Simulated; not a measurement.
Input file for the program:

Input:
```yaml
crystal:
  lattice:
    - [-1.580206821, 1.580206821, 2.9252979311]
    - [1.580206821, -1.580206821, 2.9252979311]
    - [1.580206821, 1.580206821, -2.9252979311]
  atoms:
    - { symbol: Nb, position: [0.0, 0.0, 0.0] }
    - { symbol: C, position: [0.6167361951, 0.6167361951, 0.0] }
    - { symbol: C, position: [0.3832638049, 0.3832638049, 0.0] }
kpoints:
  mp_grid: { grid: [18, 18, 18] }
basis: { xc_grid: 2 }
hamiltonian:
  xc: pbesol
  pseudopotentials: { kind: paw }
scf:
  occupations: { method: gaussian, width: 0.05 }
relax:
  f_tol: 0.002
  max_steps: 60
  cell: { stress_tol: 0.03 }
output: { eigenvalues: true }
```

Output (shortened):

```
Pseudopotential: Nb, paw, valence charge 13
Pseudopotential: C, paw, valence charge 4
Functional definition: PBEsol
Crystal: 3 atoms, lattice volume = 29.219 Å³
Basis set: ecut = 420 eV, 581 PW (Γ), exchange–correlation on 50×50×50 points (8 copies of the dense FFT grid, shifted against one another)
Bands: 15, of which v1, the nominal top of the filled ones, is band 11 counted from 1 (10 counted from 0)
Symmetry: 16 space group operations
Space group: I4/mmm (ITA 139), of the structure as read, at distance tolerance 3.1e-5 Å
k-points: 480 of 5832
SCF iter   1: F=—  HF=-4987.627443 eV  |F-HF|=—  |Δ(HF+E_count)|=         —  Δρ=1.12e-2  dr2=3.56e-2  ethr=1.77e-3  ⟨swp⟩=5.6  Hψ=38092  notcnv=0
preconditioner: auto → Kerker (q_TF=auto, 2.582 Å⁻¹)
SCF iter   2: F=—  HF=-4987.619883 eV  |F-HF|=—  |Δ(HF+E_count)|=   7.56e-3  Δρ=4.63e-3  dr2=3.97e-3  ethr=1.69e-4  ⟨swp⟩=2.0  Hψ=12280  notcnv=0  defer=205
SCF iter   3: F=—  HF=-4987.619107 eV  |F-HF|=—  |Δ(HF+E_count)|=   7.76e-4  Δρ=1.54e-3  dr2=4.54e-4  ethr=1.89e-5  ⟨swp⟩=2.6  Hψ=10744  notcnv=0  defer=205
SCF iter   4: F=—  HF=-4987.619040 eV  |F-HF|=—  |Δ(HF+E_count)|=   6.75e-5  Δρ=2.50e-4  dr2=1.28e-5  ethr=2.16e-6  ⟨swp⟩=2.7  Hψ=11568  notcnv=0  defer=205
SCF iter   5: F=—  HF=-4987.619043 eV  |F-HF|=—  |Δ(HF+E_count)|=   2.80e-6  Δρ=3.58e-5  dr2=2.93e-7  ethr=6.12e-8  ⟨swp⟩=1.6  Hψ=9107  notcnv=0  defer=205
SCF iter   6: F=-4987.619043 eV  HF=-4987.619043 eV  |F-HF|=5.57e-9  |Δ(HF+E_count)|=   9.98e-9  Δρ=7.60e-6  dr2=1.54e-8  ethr=4.76e-10  ⟨swp⟩=6.6  Hψ=31449  notcnv=0
SCF 1 converged in 6 iterations: F = -4987.619043 eV  dr2 = 1.54e-8
relax step   1: F+E_penalty+E_count = -4987.61904256 eV  Δ(F+E_penalty+E_count) = +0.000e0 eV  max|allowed force component| = 3.802e-3 eV/Å  Δτ_max = 0.0000 Å  P = +0.049 GPa  Ω = 29.219 Å³  (6 SCF iters, dr2 threshold 1.00e-7 eV, accepted)
Crystal: 3 atoms, lattice volume = 29.213 Å³
iter 1 solved again at ethr=2.37e-7 eV; its pass at ethr=3.10e-3 eV (dr2=4.99e-5 eV) is discarded
SCF iter   1: F=—  HF=-4987.619304 eV  |F-HF|=—  |Δ(HF+E_count)|=         —  Δρ=4.81e-4  dr2=6.02e-5  ethr=2.37e-7  ⟨swp⟩=2.0  Hψ=48023  notcnv=0
preconditioner: auto → Kerker (q_TF=auto, 2.582 Å⁻¹)
SCF iter   2: F=—  HF=-4987.619290 eV  |F-HF|=—  |Δ(HF+E_count)|=   1.36e-5  Δρ=2.68e-4  dr2=2.01e-5  ethr=2.37e-7  ⟨swp⟩=1.2  Hψ=7427  notcnv=0
SCF iter   3: F=—  HF=-4987.619282 eV  |F-HF|=—  |Δ(HF+E_count)|=   8.72e-6  Δρ=4.36e-5  dr2=7.51e-7  ethr=9.59e-8  ⟨swp⟩=2.2  Hψ=9864  notcnv=0
SCF iter   4: F=-4987.619281 eV  HF=-4987.619281 eV  |F-HF|=3.09e-8  |Δ(HF+E_count)|=   2.44e-7  Δρ=1.59e-5  dr2=6.91e-8  ethr=1.43e-9  ⟨swp⟩=5.7  Hψ=29599  notcnv=0
SCF 2 converged in 4 iterations: F = -4987.619281 eV  dr2 = 6.91e-8
relax step   2: F+E_penalty+E_count = -4987.61928130 eV  Δ(F+E_penalty+E_count) = -2.387e-4 eV  max|allowed force component| = 2.262e-2 eV/Å  Δτ_max = 0.0007 Å  P = +0.008 GPa  Ω = 29.213 Å³  energy of the carried Pulay correction = +1.022e-5 eV  (4 SCF …
Crystal: 3 atoms, lattice volume = 29.202 Å³
iter 1 solved again at ethr=1.88e-8 eV; its pass at ethr=3.10e-3 eV (dr2=3.96e-6 eV) is discarded
SCF iter   1: F=—  HF=-4987.619324 eV  |F-HF|=—  |Δ(HF+E_count)|=         —  Δρ=1.78e-4  dr2=5.04e-6  ethr=1.88e-8  ⟨swp⟩=2.0  Hψ=48033  notcnv=0
preconditioner: auto → Kerker (q_TF=auto, 2.582 Å⁻¹)
SCF iter   2: F=—  HF=-4987.619324 eV  |F-HF|=—  |Δ(HF+E_count)|=   3.61e-7  Δρ=9.95e-5  dr2=1.74e-6  ethr=1.88e-8  ⟨swp⟩=1.0  Hψ=7201  notcnv=0
SCF iter   3: F=-4987.619323 eV  HF=-4987.619323 eV  |F-HF|=2.32e-8  |Δ(HF+E_count)|=   6.79e-7  Δρ=1.02e-5  dr2=4.13e-8  ethr=8.25e-10  ⟨swp⟩=3.0  Hψ=27615  notcnv=0
SCF 3 converged in 3 iterations: F = -4987.619323 eV  dr2 = 4.13e-8
relax step   3: F+E_penalty+E_count = -4987.61932332 eV  Δ(F+E_penalty+E_count) = -4.203e-5 eV  max|allowed force component| = 4.128e-3 eV/Å  Δτ_max = 0.0002 Å  P = +0.039 GPa  Ω = 29.202 Å³  energy of the carried Pulay correction = +3.364e-5 eV  (3 SCF …
Crystal: 3 atoms, lattice volume = 29.207 Å³
iter 1 solved again at ethr=6.67e-9 eV; its pass at ethr=3.10e-3 eV (dr2=1.40e-6 eV) is discarded
SCF iter   1: F=—  HF=-4987.619313 eV  |F-HF|=—  |Δ(HF+E_count)|=         —  Δρ=5.89e-5  dr2=1.35e-6  ethr=6.67e-9  ⟨swp⟩=1.0  Hψ=42568  notcnv=0
preconditioner: auto → Kerker (q_TF=auto, 2.582 Å⁻¹)
SCF iter   2: F=—  HF=-4987.619314 eV  |F-HF|=—  |Δ(HF+E_count)|=   1.21e-6  Δρ=2.07e-5  dr2=1.12e-7  ethr=6.45e-9  ⟨swp⟩=2.6  Hψ=9644  notcnv=0
SCF iter   3: F=—  HF=-4987.619314 eV  |F-HF|=—  |Δ(HF+E_count)|=   3.56e-8  Δρ=7.73e-6  dr2=1.33e-8  ethr=5.34e-10  ⟨swp⟩=2.4  Hψ=10103  notcnv=0
SCF iter   4: F=-4987.619314 eV  HF=-4987.619314 eV  |F-HF|=1.02e-10  |Δ(HF+E_count)|=   4.66e-9  Δρ=1.12e-6  dr2=3.17e-10  ethr=3.88e-11  ⟨swp⟩=4.2  Hψ=22495  notcnv=0
SCF 4 converged in 4 iterations: F = -4987.619314 eV  dr2 = 3.17e-10
relax step   4: F+E_penalty+E_count = -4987.61931373 eV  Δ(F+E_penalty+E_count) = +9.591e-6 eV  max|allowed force component| = 8.383e-4 eV/Å  Δτ_max = 0.0000 Å  P = -0.017 GPa  Ω = 29.207 Å³  energy of the carried Pulay correction = +2.359e-5 eV  (4 SCF …
Crystal: 3 atoms, lattice volume = 29.207 Å³
iter 1 solved again at ethr=3.51e-8 eV; its pass at ethr=3.10e-3 eV (dr2=7.36e-6 eV) is discarded
SCF iter   1: F=—  HF=-4987.619277 eV  |F-HF|=—  |Δ(HF+E_count)|=         —  Δρ=7.81e-6  dr2=2.68e-9  ethr=3.51e-8  ⟨swp⟩=3.6  Hψ=57545  notcnv=0
preconditioner: auto → Kerker (q_TF=auto, 2.582 Å⁻¹)
SCF iter   2: F=—  HF=-4987.619278 eV  |F-HF|=—  |Δ(HF+E_count)|=   1.09e-6  Δρ=4.23e-6  dr2=7.20e-10  ethr=1.28e-11  ⟨swp⟩=2.8  Hψ=13693  notcnv=0
SCF iter   3: F=—  HF=-4987.619278 eV  |F-HF|=—  |Δ(HF+E_count)|=   1.09e-9  Δρ=1.45e-6  dr2=1.10e-10  ethr=3.43e-12  ⟨swp⟩=1.8  Hψ=9027  notcnv=0
SCF iter   4: F=-4987.619278 eV  HF=-4987.619278 eV  |F-HF|=9.09e-13  |Δ(HF+E_count)|=  1.36e-10  Δρ=1.24e-7  dr2=3.83e-12  ethr=1.00e-12  ⟨swp⟩=4.7  Hψ=31399  notcnv=0
SCF 5 converged in 4 iterations: F = -4987.619278 eV  dr2 = 3.83e-12
relax step   5: F+E_penalty+E_count = -4987.61927803 eV  Δ(F+E_penalty+E_count) = +3.570e-5 eV  max|allowed force component| = 8.008e-4 eV/Å  Δτ_max = 0.0000 Å  P = -0.019 GPa  Ω = 29.207 Å³  stress off target by 5.75e-2 GPa  SCF on the basis re-selected at …
basis re-selected at this cell: Δ(F+E_penalty+E_count) = +3.570e-5 eV, ΔP = -0.002 GPa vs the last step
Crystal: 3 atoms, lattice volume = 29.205 Å³
iter 1 solved again at ethr=8.40e-10 eV; its pass at ethr=3.10e-3 eV (dr2=1.76e-7 eV) is discarded
SCF iter   1: F=—  HF=-4987.619279 eV  |F-HF|=—  |Δ(HF+E_count)|=         —  Δρ=2.76e-5  dr2=1.98e-7  ethr=8.40e-10  ⟨swp⟩=2.0  Hψ=48014  notcnv=0
preconditioner: auto → Kerker (q_TF=auto, 2.582 Å⁻¹)
SCF iter   2: F=—  HF=-4987.619280 eV  |F-HF|=—  |Δ(HF+E_count)|=   1.48e-6  Δρ=1.42e-5  dr2=4.47e-8  ethr=8.40e-10  ⟨swp⟩=2.3  Hψ=9661  notcnv=0
SCF iter   3: F=-4987.619280 eV  HF=-4987.619280 eV  |F-HF|=2.43e-9  |Δ(HF+E_count)|=   1.70e-8  Δρ=3.63e-6  dr2=4.00e-9  ethr=3.93e-11  ⟨swp⟩=2.9  Hψ=26631  notcnv=0
SCF 6 converged in 3 iterations: F = -4987.619280 eV  dr2 = 4.00e-9
relax step   6: F+E_penalty+E_count = -4987.61928023 eV  Δ(F+E_penalty+E_count) = -2.201e-6 eV  max|allowed force component| = 1.443e-4 eV/Å  Δτ_max = 0.0000 Å  P = -0.001 GPa  Ω = 29.205 Å³  energy of the carried Pulay correction = +1.784e-6 eV  (3 SCF …
Crystal: 3 atoms, lattice volume = 29.205 Å³
iter 1 solved again at ethr=3.49e-8 eV; its pass at ethr=3.10e-3 eV (dr2=7.32e-6 eV) is discarded
SCF iter   1: F=—  HF=-4987.619273 eV  |F-HF|=—  |Δ(HF+E_count)|=         —  Δρ=3.91e-6  dr2=4.43e-9  ethr=3.49e-8  ⟨swp⟩=3.6  Hψ=57554  notcnv=0
preconditioner: auto → Kerker (q_TF=auto, 2.582 Å⁻¹)
SCF iter   2: F=—  HF=-4987.619274 eV  |F-HF|=—  |Δ(HF+E_count)|=   1.17e-6  Δρ=2.22e-6  dr2=1.48e-9  ethr=2.11e-11  ⟨swp⟩=2.6  Hψ=12802  notcnv=0
SCF iter   3: F=—  HF=-4987.619274 eV  |F-HF|=—  |Δ(HF+E_count)|=  4.07e-10  Δρ=9.92e-7  dr2=3.77e-10  ethr=7.03e-12  ⟨swp⟩=2.0  Hψ=9919  notcnv=0
SCF iter   4: F=—  HF=-4987.619274 eV  |F-HF|=—  |Δ(HF+E_count)|=  7.46e-11  Δρ=4.37e-7  dr2=7.21e-11  ethr=1.79e-12  ⟨swp⟩=1.7  Hψ=7924  notcnv=0
SCF iter   5: F=-4987.619274 eV  HF=-4987.619274 eV  |F-HF|=0.00e0  |Δ(HF+E_count)|=  1.82e-11  Δρ=8.41e-8  dr2=2.26e-12  ethr=1.00e-12  ⟨swp⟩=5.0  Hψ=30825  notcnv=0
SCF 7 converged in 5 iterations: F = -4987.619274 eV  dr2 = 2.26e-12
relax step   7: F+E_penalty+E_count = -4987.61927377 eV  Δ(F+E_penalty+E_count) = +6.463e-6 eV  max|allowed force component| = 1.203e-4 eV/Å  Δτ_max = 0.0000 Å  P = -0.001 GPa  Ω = 29.205 Å³  stress off target by 2.17e-3 GPa  SCF on the basis re-selected at …
basis re-selected at this cell: Δ(F+E_penalty+E_count) = +6.463e-6 eV, ΔP = +0.000 GPa vs the last step
the relaxation is at rest under the 16 symmetry operations that the run kept from its start: a minimum is not shown …
SCF converged after 5 iterations
Stability not checked: this state was not tested for a lower state beside it, because too few of the mixer's solves of this state at the end of the SCF gave a …
Free energy (F): -4987.619274 eV
Harris-Foulkes:  -4987.619274 eV  (|F-HF|=0.00e0)
Internal energy: -4987.617892 eV  (E = F + TS)
E sigma→0 (E₀):  -4987.618583 eV
Entropy (-TS):   -0.001382 eV (-0.461 meV/atom)
Fermi energy:    16.796255 eV
--- Per-component energies (eV) ---
  E_band       = -37.281251
  E_kinetic    = 573.309544
  E_local      = -829.771738  (includes V_loc(G=0)·N_el)
  E_nonlocal   = 174.806206
  E_hartree    = 248.636432
  E_xc         = -270.880520
  E_vxc        = -332.505793  (∫ρ·V_xc dr)
  E_paw        = -3207.077985  (= ΣΔE_a)
  E_vpaw       = -120.392368  (= ΣTr[D̂ρ^β])
  E_aug_tail   = 0.000019  (compensation charges beyond the density's cutoff)
  E_ewald      = -1676.870761
  E_core_change = 0.230910  (= ΣΔE_core)
  E_smearing   = -0.001382  (= −TS)
  E_closure    =  0.000000  (closes the sum)
  Σ components = -4987.619274   (vs F -4987.619274, Δ=0.00e0)
  [band-id]    e_kinetic+e_local+e_nonlocal+2·e_hartree+e_vxc+e_vpaw+e_augmentation_tail = -37.281264   (vs E_band -37.281251, Δ=-1.23e-5)
--- Forces (eV/Å), atoms counted from 1 ---
  atom   1  Nb     0.00000000     0.00000000     0.00000000
  atom   2  C      0.00000000     0.00000000    -0.00012033
  atom   3  C      0.00000000     0.00000000     0.00012033
  max |Σ_I F_I| component: 2.78e-17 eV/Å
--- Stress (GPa, compression-positive) ---
       -0.000399       0.000000       0.000000
        0.000000      -0.000399       0.000000
        0.000000       0.000000      -0.002171
  P = ⅓ Tr σ = -0.0010 GPa (-0.010 kbar)
--- Band table (eV; the first three rows and the last of 480) ---
  k-point 0: bands = ["-38.9291", "-14.9467", "-14.9467", "-14.8071", "-0.3556", "8.7933", "12.0831", "13.8408", "13.8408", "13.8987", "13.8987", "13.9067", "17.3072", "18.9602", "24.2017"]
  k-point 1: bands = ["-38.9264", "-14.9655", "-14.9581", "-14.8082", "-0.2717", "8.8369", "11.7902", "13.1985", "13.2543", "13.7594", "14.3529", "14.6463", "17.7464", "19.3306", "23.6061"]
  k-point 2: bands = ["-38.9188", "-15.0177", "-14.9909", "-14.8113", "-0.0415", "8.9465", "11.2928", "12.0558", "12.7990", "13.3869", "15.3283", "15.5458", "18.2085", "20.4974", "22.4131"]
  k-point 479: bands = ["-38.9078", "-15.0881", "-14.9970", "-14.9970", "0.4149", "7.2902", "12.5772", "12.5772", "12.9838", "13.8760", "17.7021", "17.8432", "17.8432", "21.7083", "22.2794"]
--- Relaxed structure (5 steps of the walk, 5 accepted, 2 SCFs on fresh bases) ---
  F+E_penalty+E_count = -4987.61927377 eV   max|allowed force component| = 1.203e-4 eV/Å   (the final SCF, on the basis selected at the relaxed cell)
  cell:  # Å, volume = 29.2054 Å³
    - [-1.5784896684368614, 1.5784896684368614, 2.9303507366397166]
    - [1.5784896684368614, -1.5784896684368614, 2.9303507366397166]
    - [1.5784896684368614, 1.5784896684368614, -2.9303507366397166]
  atoms:
    - { symbol: Nb, position: [0.0, 0.0, 0.0] }
    - { symbol: C, position: [0.6166443019287838, 0.6166443019287838, 0.0] }
    - { symbol: C, position: [0.38335569807121617, 0.38335569807121617, 0.0] }
```

Cost: very roughly 90 core-seconds on shared cores.

The start of the workflow was typed in or built on a structure type; neither database checked (COD, Materials Project) lists it. Its standing as an ambient phase is unchecked. The PBEsol relaxation kept the symmetry of its start; whether a distortion lowers the energy is not shown. The run is not spin-polarised. Its formation energy is positive at this level, so the cell may be metastable or incomplete. Spin–orbit coupling is left out wherever it is not named.

Potentials: the later of the program's two PAW sets.

The program is a plane-wave DFT code.
